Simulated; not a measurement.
SiC:
```
CELL_PARAMETERS angstrom
      0.00000     2.16451     2.16451
      2.16451     0.00000     2.16451
      2.16451     2.16451     0.00000
ATOMIC_POSITIONS crystal
  Si 0.75000 0.75000 0.75000
  C  0.00000 0.00000 0.00000
```

Cartesian axes are those of the cell as given.

Question: Give the high-frequency dielectric tensor and the Born effective charge tensors of the independent atoms from DFPT, DFT-LDA with PAW potentials.

Answer: 
ε∞:
```
6.93  0.00  0.00
0.00  6.93  0.00
0.00  0.00  6.93
```
Z* of atom 1 (Si), rows: field, columns: displacement, in e:
```
2.73  0.00  0.00
0.00  2.73  0.00
0.00  0.00  2.73
```
Z* of atom 2 (C), rows: field, columns: displacement, in e:
```
-2.73   0.00   0.00
 0.00  -2.73   0.00
 0.00   0.00  -2.73
```

Space group F-43m (zinc blende). Symmetry was held in the LDA relaxation.

Potentials: the earlier of the program's two PAW sets. The files were generated under PBE; for other functionals the program regenerates the frozen cores, and for LDA and PBEsol the local potential too.
